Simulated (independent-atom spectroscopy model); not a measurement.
**X-ray reflectivity of HfN / MgO / Si**

Model calculation of the specular X-ray reflectivity by Parratt recursion with Névot-Croce roughness and Henke factors; no beam divergence or background; θ is the grazing angle of incidence, not 2θ. Photon energy 8047.8 eV; layers from the top.

```csv
layer,density (g/cm³),thickness (nm),roughness of its top (nm)
HfN,13.72,30.4,0.51
MgO,3.43,38.3,0.75
Si,2.33,substrate,0.86
```

```
θ (°)  log₁₀ R
 0.06    -0.01
 0.07    -0.01
 0.08    -0.01
 0.09    -0.01
  0.1    -0.01
 0.11    -0.02
 0.12    -0.02
 0.13    -0.02
 0.14    -0.02
 0.15    -0.02
 0.16    -0.02
 0.17    -0.03
 0.18    -0.03
 0.19    -0.03
  0.2    -0.03
 0.21    -0.03
 0.22    -0.03
 0.23    -0.04
 0.24    -0.04
 0.25    -0.04
 0.26    -0.04
 0.27    -0.05
 0.28    -0.05
 0.29    -0.05
  0.3    -0.05
 0.31    -0.06
 0.32    -0.06
 0.33    -0.06
 0.34    -0.07
 0.35    -0.07
 0.36    -0.08
 0.37    -0.08
 0.38    -0.09
 0.39    -0.10
  0.4    -0.11
 0.41    -0.12
 0.42    -0.13
 0.43    -0.15
 0.44    -0.17
 0.45    -0.21
```

Away from its ends the grid shows no minima deeper than 0.02 in log₁₀ R, and log₁₀ R is -0.2 at 0.45°.
